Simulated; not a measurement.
IrO$_{2}$ (rutile, P4_2/mnm) under volume change, DFT-LDA with PAW potentials, shape and atoms relaxed at each volume.

| V (Å³/atom) | E − E(relaxed) (meV/atom) | P (GPa) |
|---|---|---|
| 9.348 | 97.0 | 36.66 |
| 9.656 | 40.6 | 22.36 |
| 9.964 | 9.6 | 10.25 |
| 10.272 | 0.0 | 0.00 |
| 10.581 | 8.5 | -8.66 |
| 10.889 | 32.4 | -15.96 |
| 11.197 | 69.2 | -22.08 |

Question: What does a third-order Birch–Murnaghan fit give for V₀, B₀ and B′?

Answer: V₀ = 10.27 Å³/atom, B₀ = 313 GPa, B′ = 4.6.

The LDA relaxation kept the symmetry of its start; of distortions, only those at the zone centre were tested. No spin polarisation was allowed. The volume moved by -18 % from the start of the relaxation. Scalar-relativistic: spin–orbit coupling is off unless named, which matters more the heavier the elements.

Potentials: the later of the program's two PAW sets.
